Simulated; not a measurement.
An element in the sc structure gives these cold pressures by all-electron LAPW under PBEsol (scalar-relativistic, no spin polarisation).

| V (Å³/atom) | P (GPa) |
| --- | --- |
| 7.55 | -0.10 |
| 7.17 | 11.43 |
| 6.42 | 46.6 |
| 5.66 | 108.1 |
| 4.91 | 219.3 |
| 4.15 | 426.9 |
| 3.40 | 841.7 |
| 3.02 | 1196 |

(1) Which element is it?

Results:

(1) O. Its zero-pressure volume in this structure is near 7.6 Å³/atom; the volume and the steepness of P(V) together point to it, though neighbours can come close. This is the case that was computed; others weren't tested.

Run times: 8 timed runs behind this took 2.4 to 3.2 s of wall time each (median 2.9 s), on one thread of Intel Xeon 6975P-C (Granite Rapids). The hosts were shared, so the times are rough. The program was a development build.
